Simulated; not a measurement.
# Relaxing GaBi2B

All numbers below come from an electronic-structure code, DFT PBE, scalar-relativistic, plane waves, PAW. Settings: 420 eV cutoff, 12×12×12 k-mesh, Gaussian smearing of 0.10 eV, no spin polarisation.

What was changed in AlGaAs2: Al → B, As → Bi on all its sites, cell and atoms relaxed.

Spin–orbit coupling is left out, which can shift energies with elements as heavy as these.

Command:

```bash
dft run input.yaml --threads 1 --pin off --max-ram 2560MiB --backend cpu --events-out ev --progress --plain --runs-dir out
```

Input:

```yaml
crystal:
  lattice:
    - [2.1034487999, 1.2144267308, 7.0820226728]
    - [-2.1034487999, 1.2144267308, 7.0820226728]
    - [0.0, -2.4288534616, 7.0820226728]
  atoms:
    - { symbol: B, position: [1.0009011997, 1.0009011997, 1.0009011997] }
    - { symbol: Ga, position: [0.5023099725, 0.5023099725, 0.5023099725] }
    - { symbol: Bi, position: [0.1135115053, 0.1135115053, 0.1135115053] }
    - { symbol: Bi, position: [0.6332783223, 0.6332783223, 0.6332783223] }
basis:
  ecutwfc: 420
kpoints:
  mp_grid: { grid: [12, 12, 12] }
hamiltonian:
  xc: pbe
scf:
  occupations: { method: gaussian, width: 0.1 }
output:
  forces: true
  stress: true
  eigenvalues: true
  write_density: true
  write_potential: true
  elf: true
  volumetric_format: npy
relax:
  adjacent_minimum: "off"
  f_tol: 0.01
  max_steps: 60
  cell: { stress_tol: 0.1 }
```

F is the free energy. Steps run on the plane waves of an earlier cell, but the last one, and at times one on the way, on a freshly chosen basis, so a repeated geometry can differ a little in energy.

Steps:

```json
{"step": "1", "F − F(1) (eV)": "0.0000", "largest force component (eV/Å)": "0.038", "V (Å³/atom)": "27.136", "P (GPa)": "0.03"}
{"step": "2", "F − F(1) (eV)": "0.0009", "largest force component (eV/Å)": "0.103", "V (Å³/atom)": "27.204", "P (GPa)": "-0.06"}
{"step": "3", "F − F(1) (eV)": "-0.0003", "largest force component (eV/Å)": "0.005", "V (Å³/atom)": "27.168", "P (GPa)": "-0.01"}
{"step": "4", "F − F(1) (eV)": "-0.0003", "largest force component (eV/Å)": "0.005", "V (Å³/atom)": "27.168", "P (GPa)": "-0.01"}
```

Relaxed structure:

```xyz
4
Lattice="2.1052 1.2154 7.0785 -2.1052 1.2154 7.0785 0.0000 -2.4308 7.0785" Properties=species:S:1:pos:R:3 pbc="T T T"
B     0.0000    0.0000   21.2593
Ga    0.0000    0.0000   10.6614
Bi    0.0000    0.0000    2.4147
Bi    0.0000    0.0000   13.4447
```

It takes space group R3m (No. 160, trigonal). Conventional cell: a = 4.210 Å, b = 4.210 Å, c = 21.236 Å, α = 90.00°, β = 90.00°, γ = 120.00°. Around B (site symmetry 3m) lie 4 Bi at 2.39 to 2.54 Å. Ga (site symmetry 3m) is surrounded by 4 Bi at 2.70 to 2.78 Å. Bi (site symmetry 3m) has 1 B at 2.39 Å and 3 Ga at 2.70 Å as nearest neighbours. Around Bi (site symmetry 3m) lie 3 B at 2.54 Å and 1 Ga at 2.78 Å.

The run converged. Time: 4.8 min on 1 thread of Arm Neoverse V1, with other jobs on the host, peak memory 0.71 GiB.